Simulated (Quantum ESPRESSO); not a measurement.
LaBr3, space group P6₃/m (No. 176):

```yaml
crystal:
  lattice:
    - [8.05396, 0.00000, 0.00000]
    - [-4.02698, 6.97493, 0.00000]
    - [0.00000, 0.00000, 4.51035]
  atoms:
    - { symbol: La, position: [0.66667, 0.33333, 0.75000] }
    - { symbol: La, position: [0.33333, 0.66667, 0.25000] }
    - { symbol: Br, position: [0.61345, 0.70020, 0.75000] }
    - { symbol: Br, position: [0.38655, 0.29980, 0.25000] }
    - { symbol: Br, position: [0.91325, 0.61345, 0.25000] }
    - { symbol: Br, position: [0.08675, 0.38655, 0.75000] }
    - { symbol: Br, position: [0.29980, 0.91325, 0.75000] }
    - { symbol: Br, position: [0.70020, 0.08675, 0.25000] }
```
The cell comes from the Materials Project (a computed structure). It is LaBr3 in P6₃/m; whether this form has been observed was not checked. Stability against distortions was not tested. The run has no spin polarisation.

```csv
site,Wyckoff letter,site symmetry
La,c,-6
Br,h,m
```

Cores are frozen. Against all-electron runs on small test molecules, this scheme's |Vzz| missed by −5 % on Br. La had no test against all-electron runs. Spin–orbit coupling is left out, a limit on La.

### Question
Where does symmetry force the field gradient to vanish or to be axial, and what does PBE PAW (JTH datasets; density from pw.x of a modified build of Quantum ESPRESSO, gradients reconstructed from it by a script) give?

### Answer
```csv
site,by symmetry,Vzz (a.u.),η_Q
La,"axial, η = 0 (an axis of order 3 or more)",-0.444,0.00
Br,η is free,-0.916,0.59
```
